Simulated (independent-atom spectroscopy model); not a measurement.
## KLuS₂: ion backscattering

Material: KLuS₂, density 4.692 g/cm³ (from a cell in the Crystallography Open Database). Calculated for a thin film: kinematic factor at the mean atomic weight, Rutherford cross section in the laboratory frame with L'Ecuyer screening, area = atoms × cross section. Energy loss, isotope splitting and nuclear resonances are left out, resolution is ideal, and atoms about as light as the ion give no peak.

Input settings:

```yaml
task: "rbs"
elements: ["K", "Lu", "S"]
counts: [1, 1, 2]
density: 4.692   # g/cm^3
ion: "He"
ion_energy: 2.0   # MeV
scattering_angle: 160   # deg
```

Conditions: 2 MeV ⁴He ions, scattering angle 160°.

| energy (keV) | assignment | relative intensity | kinematic factor | cross section (b/sr) |
| --- | --- | --- | --- | --- |
| 1229 | S | 10.0 | 0.6145 | 0.342 |
| 1343 | K | 7.1 | 0.6713 | 0.486 |
| 1830 | Lu | 100.0 | 0.9151 | 6.84 |

Question: How do the shares of the listed intensity compare with the atomic fractions?

Answer: Lu: 85.4 % of the intensity, 25.0 % of the atoms; S: 8.5 % of the intensity, 50.0 % of the atoms; K: 6.1 % of the intensity, 25.0 % of the atoms. The Rutherford cross section grows roughly as Z².
